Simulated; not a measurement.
**Computed properties of NbO2**

NbO2:
```cif
data_Nb8O16
_chemical_formula_sum 'Nb8 O16'
_space_group_name_H-M_alt 'P 1'
_space_group_IT_number 1
_cell_length_a 7.50863
_cell_length_b 7.50863
_cell_length_c 7.50863
_cell_angle_alpha 99.320
_cell_angle_beta 99.320
_cell_angle_gamma 132.541
loop_
_space_group_symop_operation_xyz
  'x, y, z'
loop_
_atom_site_label
_atom_site_type_symbol
_atom_site_fract_x
_atom_site_fract_y
_atom_site_fract_z
_atom_site_occupancy
Nb1 Nb 0.10553 0.33698 0.74485 1
Nb2 Nb 0.11068 0.35553 0.26855 1
Nb3 Nb 0.59213 0.36068 0.25515 1
Nb4 Nb 0.08698 0.84213 0.73145 1
Nb5 Nb 0.64447 0.91302 0.75515 1
Nb6 Nb 0.63932 0.89447 0.23145 1
Nb7 Nb 0.15787 0.88932 0.24485 1
Nb8 Nb 0.66302 0.40787 0.76855 1
O1 O 0.00613 0.24950 0.97318 1
O2 O 0.78295 0.25613 0.25664 1
O3 O 0.27631 0.03295 0.02682 1
O4 O 0.99950 0.52631 0.74336 1
O5 O 0.74387 0.00050 0.52682 1
O6 O 0.96705 0.99387 0.24336 1
O7 O 0.47369 0.21705 0.47318 1
O8 O 0.75050 0.72369 0.75664 1
O9 O 0.28604 0.53144 0.54796 1
O10 O 0.48808 0.53604 0.25460 1
O11 O 0.98348 0.73808 0.45204 1
O12 O 0.28144 0.23348 0.74540 1
O13 O 0.46396 0.71856 0.95204 1
O14 O 0.26192 0.71396 0.24540 1
O15 O 0.76652 0.51192 0.04796 1
O16 O 0.46856 0.01652 0.75460 1
```

Space group I4_1/a (No. 88); conventional cell a = 9.721 Å, b = 9.721 Å, c = 6.043 Å, α = 90.00°, β = 90.00°, γ = 90.00°.

Method: plane-wave PAW PBE. Structure relaxed to zero pressure with the same functional. Other levels are named where they apply.

Cell and energy:

```
Item                                                           Value
-----------------------------------------------------  -------------
Volume per atom                                             11.90 Å³
Density                                                   5.81 g/cm³
Formation energy from the elements (no fitted shifts)  -2.52 eV/atom
```

Electronic structure:

```
Item                                                  Result
----------------------------------------  ------------------
Band gap                                  0.25 eV (indirect)
Valence-band maximum                                    at N
Conduction-band minimum                                 at Γ
Smallest direct gap on the standard path             0.53 eV
```

The first step of the workflow began from a Materials Project structure, measured or hypothetical; the Crystallography Open Database files this formula in space group No. 88, but the cells were not matched. Whether it is the stable phase at ambient conditions was not checked. The cell was relaxed with PBE under the symmetry of its start; its stability against distortions is not shown here. No spin polarisation was allowed. The references are the lowest solids computed at this level, not always the standard phases (solids in place of the gases). Scalar-relativistic: spin–orbit coupling is off unless named, which matters more the heavier the elements.

Potentials: the later of the program's two PAW sets.
